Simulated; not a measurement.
Input and command of a calculation (plane waves; scalar-relativistic PAW potentials unless the input names others):

```yaml
crystal:
  lattice:
    - [4.2111477144, 0.0, 0.0]
    - [-2.1055738572, 3.6469608997, 0.0]
    - [0.0, 0.0, 17.2245664859]
  atoms:
    - { symbol: In, position: [0.0, 0.0, -0.0001694117] }
    - { symbol: P, position: [0.0, 0.0, 0.1500452405] }
    - { symbol: In, position: [0.3333333333, 0.6666666667, 0.200150564] }
    - { symbol: P, position: [0.3333333333, 0.6666666667, 0.3503682409] }
    - { symbol: In, position: [0.0, 0.0, 0.4002273497] }
    - { symbol: P, position: [0.0, 0.0, 0.5500467435] }
    - { symbol: In, position: [0.6666666667, 0.3333333333, 0.6000085378] }
    - { symbol: P, position: [0.6666666667, 0.3333333333, 0.7498655721] }
    - { symbol: In, position: [0.3333333333, 0.6666666667, 0.7998249661] }
    - { symbol: P, position: [0.3333333333, 0.6666666667, 0.949632197] }
basis:
  ecutwfc: 420
kpoints:
  mp_grid: { grid: [12, 12, 3] }
hamiltonian:
  xc: lda+u
scf:
  occupations: { method: gaussian, width: 0.02 }
  max_iter: 50
output:
  forces: true
  eigenvalues: true
  stress: true
```

```bash
dft run input.yaml --threads 1 --pin off --max-ram 2560MiB --backend cpu --events-out ev --progress --plain --runs-dir out
```

Problem. Will this input run?

Solution. The program refuses it, because of an unknown functional (hamiltonian.xc: "pbe" → "lda+u"). With the sound run's settings it is accepted.

Abridged log:
```
Error: YAML parse error: error: line 22 column 7: hamiltonian.xc: unknown variant `lda+u`, expected one of `lda`, `lda-pw`, `pw92`, `pbe`, `pbesol`, `rpbe`, `revpbe`, `blyp`, `pbe0`, `revpbe0`, `b3lyp`, `b3lyp5`, `hse06`, `wpbeh`, `hiss`, `lc_wpbe`, `cam_b3lyp`, `hf`, `r2scan`, `r2scanh`, `r2scan0`, `r2scan50`
  --> <input>:22:7
   |
20 |   mp_grid: { grid: [12, 12, 3] }
21 | hamiltonian:
22 |   xc: lda+u
   |       ^ hamiltonian.xc: unknown variant `lda+u`, expected one of `lda`, `lda-pw`, `pw92`, `pbe`, `pbesol`, `rpbe`, `revpbe`, `blyp`, `pbe0`, `revpbe0`, `b3lyp`, `b3lyp5`, `hse06`, `wpbeh`, `hiss`, `lc_wpbe`, `cam_b3lyp`, `hf`, `r2scan`, `r2scanh`, `r2scan0`, `r2scan50`
23 | scf:
24 |   occupations: { method: gaussian, width: 0.02 }
   |
```